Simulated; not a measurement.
Sn (diamond), relaxed and computed with several functionals (plane waves, PAW).

| functional | a (Å) | B₀ by P(V) fit (GPa) |
|---|---|---|
| LDA | 6.474 | 44.6 |
| PBEsol | 6.541 | 41.3 |
| r²SCAN | 6.568 | 42.7 |
| PBE | 6.656 | 35.5 |

Not the usual ambient phase: Sn, diamond. All cells were relaxed under the symmetry of their starts (and spin orders); stability against distortions was not tested throughout. Scalar-relativistic: spin–orbit coupling is off unless named, which matters more the heavier the elements.

Potentials: the earlier of the program's two PAW sets. The files were generated under PBE; for other functionals the program regenerates the frozen cores, and for LDA and PBEsol the local potential too.

The program is a plane-wave DFT code.
